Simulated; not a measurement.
Formation energies at 0 K from DFT-r²SCAN with PAW potentials, against the elements in the same set-up, with no fitted corrections:

```csv
phase,ΔH_f (eV/atom)
"FeSi2, P4/mmm (Fe on 1c, Si on 2g)",-0.213
"Fe2Si, P-3m1 (Fe on 2d, Fe on 1b, Fe on 1a, Si on 2d)",-0.194
"Fe3Si, Fm-3m (Fe on 8c, Fe on 4b, Si on 4a)",-0.201
"Fe11Si5, Pm-3m (Pearson symbol cP16)",-0.167
```

Q: Is FeSi, P2_13 (Fe on 4a, Si on 4a) stable against these phases and the elements? Estimate its formation energy too.

A: Its ΔH_f is -0.275 eV/atom. The lowest competing mixture is 0.60 FeSi2 + 0.40 Fe3Si (fractions of atoms) at -0.208 eV/atom, so it lies 67 meV/atom below it and is stable within this set. The full set behind this holds at least three quarters of the ordered compounds of these elements in the selection from the Crystallography Open Database that was checked; others could change the result. One is missing here: the FeSi2 listed is the high-temperature α phase, not the orthorhombic β phase that is stable at room temperature, so the margin may be too large.

Spin orders computed, not proven ground states: FeSi, P2_13 (Fe on 4a, Si on 4a) ferromagnetic with about 1.2 μB per Fe, whereas real FeSi is a narrow-gap semiconductor without magnetic order; FeSi2, P4/mmm (Fe on 1c, Si on 2g) ferromagnetic; Fe2Si, P-3m1 (Fe on 2d, Fe on 1b, Fe on 1a, Si on 2d) ferrimagnetic; Fe3Si, Fm-3m (Fe on 8c, Fe on 4b, Si on 4a) ferromagnetic; Fe11Si5, Pm-3m (Pearson symbol cP16) ferromagnetic. Standing as an ambient phase not checked: Fe2Si, P-3m1 (Fe on 2d, Fe on 1b, Fe on 1a, Si on 2d); Fe3Si, Fm-3m (Fe on 8c, Fe on 4b, Si on 4a); Fe11Si5, Pm-3m (Pearson symbol cP16). All cells were relaxed under the symmetry of their starts (and spin orders); stability against distortions was not tested throughout.

Potentials: the later of the program's two PAW sets.

Formation energies count from the lowest solids of the elements computed at the same level, not from gases.
